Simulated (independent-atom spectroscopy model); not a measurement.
Simulated for a thin foil from relativistic binary-encounter-Bethe cross sections with tabulated yields, Coster-Kronig feeding and branching; no absorption or detector response. Only a fixed set of main lines is modelled (Kα, Kβ; from Sc Lℓ, Lη, Lα, Lβ1-4,6,15, Lγ1-3; from Gd Mα and Mβ, which are rough), and Siegbahn partners within 80 eV are merged at their weighted mean. Lines under 0.5 % are left out. Conditions: 200 keV beam, spectrum up to 20 keV.

Problem. Which composition gives this spectrum?

```
energy (keV)  relative intensity
       1.686                 3.9
       1.762                 1.5
       1.922               100.0
       1.996                42.6
       2.035                0.61
       2.068                 6.3
       2.078                0.51
       2.347                0.87
       2.905                 1.8
       3.112                0.56
       3.286                49.1
       3.487                19.3
       3.559                 5.0
       3.714                 5.4
       3.922                 2.2
       4.160                0.96
      14.933                55.7
      16.734                 9.0
      17.013                 1.2
```

In this model the signal per atom, relative to the largest, is 1.00 for the peak at 1.922, 0.983 for the peak at 3.286.

A. YIn₃
B. Y₂In
C. Y₃In₅
D. YIn

Solution. B. Assignments: 1.686 Y Lℓ, 1.762 Y Lη, 1.922 Y Lα1,2, 1.996 Y Lβ1, 2.035 Y Lβ6, 2.068 Y Lβ3,4, 2.078 Y Lβ2,15, 2.347 Y Lγ2,3, 2.905 In Lℓ, 3.112 In Lη, 3.286 In Lα1,2, 3.487 In Lβ1, 3.559 In Lβ3,4, 3.714 In Lβ2,15, 3.922 In Lγ1, 4.160 In Lγ2,3, 14.933 Y Kα1,2, 16.734 Y Kβ1,3, 17.013 Y Kβ2. Intensity over signal per atom gives Y 100.0/1.00 ≈ 100, In 49.1/0.983 ≈ 50, in the ratio 2 : 1.
